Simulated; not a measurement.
Input file for the program:

Input:
```yaml
crystal:
  lattice:
    - [3.370103321, 0.0, 0.0]
    - [-1.6850516605, 2.9185950894, 0.0]
    - [0.0, 0.0, 6.012781466]
  atoms:
    - { symbol: Ta, position: [0.0, 0.0, 0.0] }
    - { symbol: S, position: [0.3333333333, 0.6666666667, 0.2522591483] }
    - { symbol: S, position: [0.6666666667, 0.3333333333, 0.7477408517] }
kpoints:
  mp_grid: { grid: [14, 14, 7] }
hamiltonian:
  xc: r2scan
  dispersion: d4
  pseudopotentials: { kind: paw }
scf:
  occupations: { method: gaussian, width: 0.05 }
checkpoint: { read: metal.run }
output: { write_density: true, elf: true, volumetric_format: npy }
basis: { fft_grid_basis: typed }
```

Output (shortened):

```
Pseudopotential: Ta, paw, valence charge 13
Pseudopotential: S, paw, valence charge 6
Functional definition: r2SCAN
Crystal: 3 atoms, lattice volume = 59.142 Å³
Basis set: ecut = 500 eV, 1533 PW (Γ), exchange–correlation on 100×100×180 points (64 copies of the dense FFT grid, shifted against one another)
Bands: 21, of which v1, the nominal top of the filled ones, is band 13 counted from 1 (12 counted from 0)
Symmetry: 12 space group operations
Space group: P-3m1 (ITA 164), of the structure as read, at distance tolerance 3.9e-5 Å
k-points: 144 of 1372
Stability of the state it starts from, as read at its close in the unpolarized treatment …
iter 1 solved again at ethr=5.68e-7 eV; its pass at ethr=3.10e-3 eV (dr2=1.42e-4 eV) is discarded
SCF iter   1: F=—  HF=-11759.823310 eV  |F-HF|=—  |Δ(HF+E_count)|=         —  Δρ=7.14e-7  dr2=2.57e-10  dr2_τ=6.23e-11  ethr=5.68e-7  ⟨swp⟩=3.0  Hψ=24726  notcnv=0
preconditioner: auto → LDOS
SCF iter   2: F=—  HF=-11759.823311 eV  |F-HF|=—  |Δ(HF+E_count)|=   1.26e-6  Δρ=7.85e-7  dr2=5.42e-10  dr2_τ=5.82e-11  ethr=1.03e-12  ⟨swp⟩=7.6  Hψ=13600  notcnv=0
SCF iter   3: F=-11759.823311 eV  HF=-11759.823311 eV  |F-HF|=1.82e-11  |Δ(HF+E_count)|=  1.07e-10  Δρ=3.88e-7  dr2=6.36e-11  dr2_τ=2.18e-11  ethr=1.03e-12  ⟨swp⟩=1.0  Hψ=7431  notcnv=0
SCF 1 converged in 3 iterations: F = -11759.823311 eV  dr2 = 6.36e-11
SCF converged after 3 iterations
Free energy (F): -11759.823311 eV
Harris-Foulkes:  -11759.823311 eV  (|F-HF|=1.82e-11)
Internal energy: -11759.821288 eV  (E = F + TS)
E sigma→0 (E₀):  -11759.822300 eV
Entropy (-TS):   -0.002024 eV (-0.675 meV/atom)
Fermi energy:    10.142304 eV
--- Per-component energies (eV) ---
  E_band       = -217.695621
  E_kinetic    = 580.746451
  E_local      = -1441.660093  (includes V_loc(G=0)·N_el)
  E_nonlocal   = 70.829745
  E_hartree    = 547.243269
  E_xc         = -388.462827
  E_vxc        = -411.440251  (∫ρ·V_xc dr)
  E_paw        = -9641.823072  (= ΣΔE_a)
  E_vpaw       = -130.519053  (= ΣTr[D̂ρ^β])
  E_aug_tail   = 0.000083  (compensation charges beyond the density's cutoff)
  E_vtau       = 19.861041  (kinetic-family band-sum trace: ∫τ·v_τ [+ j·A + Jᵃ·Aᵃ] dr)
  E_ewald      = -1485.370894
  E_disp       = -0.348136  (pairwise vdW)
  E_core_change = -0.975814  (= ΣΔE_core)
  E_smearing   = -0.002024  (= −TS)
  E_closure    = 0.000000  (closes the sum)
  Σ components = -11759.823311   (vs F -11759.823311, Δ=0.00e0)
  [band-id]    e_kinetic+e_local+e_nonlocal+2·e_hartree+e_vxc+e_vpaw+e_augmentation_tail+e_vtau = -217.695539   (vs E_band -217.695621, Δ=8.25e-5)
--- Band table (eV; the first three rows and the last of 144) ---
  k-point 0: bands = ["-60.7744", "-26.5691", "-26.5523", "-26.5523", "-5.5917", "-3.6844", "2.9702", "5.8340", "5.8340", "8.4495", "9.1532", "9.1532", "10.2086", "10.2086", "10.2781", "14.0533", "14.0533", "15.7750", "15.9287", "19.4156", "19.4156"]
  k-point 1: bands = ["-60.7744", "-26.5691", "-26.5523", "-26.5523", "-5.5523", "-3.7619", "3.1414", "5.8392", "5.8392", "7.9942", "9.1286", "9.1286", "10.2042", "10.2042", "10.5683", "14.1181", "14.1181", "15.7391", "16.2274", "19.4594", "19.4594"]
  k-point 2: bands = ["-60.7744", "-26.5692", "-26.5523", "-26.5523", "-5.4517", "-3.9446", "3.5887", "5.8512", "5.8512", "7.1415", "9.0746", "9.0746", "10.1942", "10.1942", "10.9759", "14.2676", "14.2676", "15.8475", "16.7918", "19.5438", "19.5438"]
  k-point 143: bands = ["-60.7601", "-26.7684", "-26.7253", "-26.5054", "-3.5625", "-3.4090", "4.0832", "4.4377", "4.8263", "6.0074", "6.1929", "6.4996", "11.0820", "11.7902", "11.8823", "14.6805", "15.4787", "17.4263", "18.1503", "18.6114", "19.0530"]
```

Cost: around 19 core-seconds (rough) on shared cores.

The r²SCAN+D4 relaxation kept the symmetry of its start; of distortions, only those at the zone centre were tested. The run is not spin-polarised. With an odd number of electrons in the cell and no spin polarisation, the count alone makes it a metal. Scalar-relativistic: spin–orbit coupling is off unless named, which matters more the heavier the elements.

Potentials: the later of the program's two PAW sets.

The program is a plane-wave DFT code.
